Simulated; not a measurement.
CsCa₃Sn, settings compared

The command:

```bash
dft run input.yaml --threads 1 --pin off --max-ram 2560MiB --backend cpu --events-out ev --progress --plain --runs-dir out
```

Input:

```yaml
crystal:
  lattice:
    - [3.824621, 2.208142, 3.236619]
    - [-3.824621, 2.208142, 3.236619]
    - [0.0, -4.416293, 3.236619]
  atoms:
    - { symbol: Ca, position: [0.50693, 0.99874, 0.50693] }
    - { symbol: Ca, position: [0.50693, 0.50693, 0.99874] }
    - { symbol: Ca, position: [0.99874, 0.50693, 0.50693] }
    - { symbol: Cs, position: [0.01, 0.01, 0.01] }
    - { symbol: Sn, position: [0.53943, 0.53943, 0.53943] }
  symmetry: { tolerance: 0.0003 }
kpoints:
  mp_grid: { grid: [4, 4, 4], shift: [0, 0, 0] }
magnetization:
  spin_polarized: false
scf:
  occupations: { method: fermi_dirac }
hamiltonian:
  pseudopotentials: { kind: paw }
  xc: pbe
basis:
  ecutwfc: 420
output:
  forces: true
  stress: true
  eigenvalues: true
```

Origin of the cell: a known structure type with other elements, at an estimated volume, so it need not be a known compound.

The smearing width isn't typed, so it takes its default of 0.1 eV.

Output of this run (shortened):

```
Warning: crystal.lattice misses the space group found at crystal.symmetry.tolerance 3.0e-4 in a digit that the deck types, which is why this is a warning: making the lattice exact moves one o […]
Pseudopotentials: kind: paw
Pseudopotential: Ca, paw, valence charge 10, recommended cutoff 420 eV (normal), Ca.paw
Pseudopotential: Cs, paw, valence charge 9, recommended cutoff 420 eV (normal), Cs.paw
Pseudopotential: Sn, paw, valence charge 14, recommended cutoff 420 eV (normal), Sn.paw
Functional definition: PBE
  exchange = pbe_x(kappa = kappa, mu = beta*pi^2/3)
  correlation = pbe_c(beta = beta)
Crystal: 5 atoms, lattice volume = 164.006 Å³
Basis set: ecut = 420 eV, 3197 PW (Γ), exchange–correlation on 80×80×80 points (8 copies of the dense FFT grid, shifted against one another)
Bands: 32, of which v1, the nominal top of the filled ones, is band 27 counted from 1 (26 counted from 0)
Symmetry: 6 space group operations
[… 8 lines left out …]
Initial density: superposition of atomic densities (neutral atoms: chi_scale 0, normalization atom), corrected by the library's trained network
Functional: x = pbe(κ = 0.804, μ = 0.219515), c = pbe(β = 0.066725)
SCF iter   1: F=—  HF=-17142.750313 eV  Δρ=3.52e-3  dr2=6.50e-2
SCF iter   2: F=—  HF=-17142.742586 eV  Δρ=2.17e-3  dr2=3.02e-2
SCF iter   3: F=—  HF=-17142.735061 eV  Δρ=4.95e-4  dr2=9.46e-4
SCF iter   4: F=—  HF=-17142.734958 eV  Δρ=2.62e-4  dr2=2.57e-4
SCF iter   5: F=—  HF=-17142.734904 eV  Δρ=6.72e-5  dr2=2.63e-5
SCF iter   6: F=—  HF=-17142.734905 eV  Δρ=2.37e-5  dr2=1.02e-6
SCF iter   7: F=—  HF=-17142.734906 eV  Δρ=7.16e-6  dr2=1.14e-7
SCF iter   8: F=-17142.734906 eV  HF=-17142.734906 eV  Δρ=2.05e-6  dr2=8.85e-9
SCF 1 converged in 8 iterations: F = -17142.734906 eV  dr2 = 8.85e-9
SCF converged after 8 iterations
Free energy (F): -17142.734906 eV
Harris-Foulkes:  -17142.734906 eV  (|F-HF|=2.38e-9)
Internal energy: -17142.598460 eV  (E = F + TS)
E sigma→0 (E₀):  -17142.666683 eV
Entropy (-TS):   -0.136446 eV (-27.289 meV/atom)
Fermi energy:    8.274813 eV
--- Per-component energies (eV) ---
  E_band       = -561.827618
  E_kinetic    = 1182.760566
  E_local      = -4153.070198  (includes V_loc(G=0)·N_el)
  E_nonlocal   = 192.034033
  E_hartree    = 1765.572756
  E_xc         = -974.584179
  E_vxc        = -744.359844  (∫ρ·V_xc dr)
  E_paw        = -11778.770022  (= ΣΔE_a)
  E_vpaw       = -570.337252  (= ΣTr[D̂ρ^β])
  E_aug_tail   = -0.000021  (compensation charges beyond the density's cutoff)
  E_ewald      = -3376.541395
  E_smearing   = -0.136446  (= −TS)
  Σ components = -17142.734906   (vs F -17142.734906, Δ=0.00e0)
--- Forces (eV/Å), atoms counted from 1 ---
  atom   1  Ca    -2.382724     1.375665     1.582105
  atom   2  Ca    -0.000000    -2.751333     1.582103
  atom   3  Ca     2.382724     1.375665     1.582105
  atom   4  Cs    -0.000000     0.000000    -0.264232
  atom   5  Sn     0.000000     0.000002    -4.482149
  max |Σ_I F_I| component: 6.86e-5 eV/Å
--- Stress (GPa, compression-positive) ---
       16.222421       0.000000      -0.000000
        0.000000      16.222421       0.000001
       -0.000000       0.000001      13.003333
  P = ⅓ Tr σ = 15.1494 GPa (151.494 kbar)
```

The same input was run again with these changes:

1. `scf.n_extra_bands` default → 4; `scf.lower_state_search` default → light
2. `basis.ecutwfc` 420 → "22.0 Ry"; `scf.occupations.method` fermi_dirac → methfessel_paxton; `scf.occupations.width` default → 0.3
3. `basis.ecutwfc` 420 → "58.8 Ry"; `scf.lower_state_search` default → light; `scf.mixing.algorithm` default → broyden; `scf.mixing.beta` default → 0.1
4. `total_charge` default → 0.5; `scf.max_iter` default → 75

```json
{"run": "base", "end": "converged", "SCF iterations": "8", "P (GPa)": "15.15", "max force component (eV/Å)": "4.482", "moment (μB)": "–", "ΔE(σ→0) (meV/atom)": "0"}
{"run": "1", "end": "converged", "SCF iterations": "8", "P (GPa)": "15.15", "max force component (eV/Å)": "4.482", "moment (μB)": "–", "ΔE(σ→0) (meV/atom)": "0.00"}
{"run": "2", "end": "converged", "SCF iterations": "7", "P (GPa)": "15.20", "max force component (eV/Å)": "4.504", "moment (μB)": "–", "ΔE(σ→0) (meV/atom)": "22.11"}
{"run": "3", "end": "converged", "SCF iterations": "13", "P (GPa)": "15.15", "max force component (eV/Å)": "4.481", "moment (μB)": "–", "ΔE(σ→0) (meV/atom)": "-0.48"}
{"run": "4", "end": "converged", "SCF iterations": "9", "P (GPa)": "–", "max force component (eV/Å)": "4.532", "moment (μB)": "–", "ΔE(σ→0) (meV/atom)": "–"}
```

Energies are compared only where functional, datasets, charge and starting cell are the same.

Not properties of the system: run 2 (too coarse or loose: `basis.ecutwfc` = "22.0 Ry", `scf.occupations.width` = 0.3), run 4 (a charge that the system can't hold).

Caveats of the base run: no moments, though an odd count or open d shells may carry them.

Run 2: the cutoff lies below the datasets' advice; wide smearing.
Run 4: charged cell with a uniform background, whose pressure depends on convention.

Time of the base run: 6.4 s on 1 thread of Arm Neoverse V2, with other jobs on the host, peak memory 0.37 GiB, from the program's own first density.
